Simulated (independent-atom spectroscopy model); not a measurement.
# Ion backscattering of NdI₂

Material: NdI₂, density 6.012 g/cm³ (from a DFT-relaxed cell). Simulated ion backscattering from a thin film (Rutherford cross sections with L'Ecuyer screening, mean atomic weights, no energy loss or resonances); ideal resolution, and atoms about as light as the ion give no peak.

Conditions: 1.5 MeV ⁴He ions, scattering angle 160°.

```tsv
energy (keV)	assignment	relative intensity	kinematic factor	cross section (b/sr)
1327	I	100.0	0.8848	6.78
1347	Nd	64.0	0.8979	8.67
```
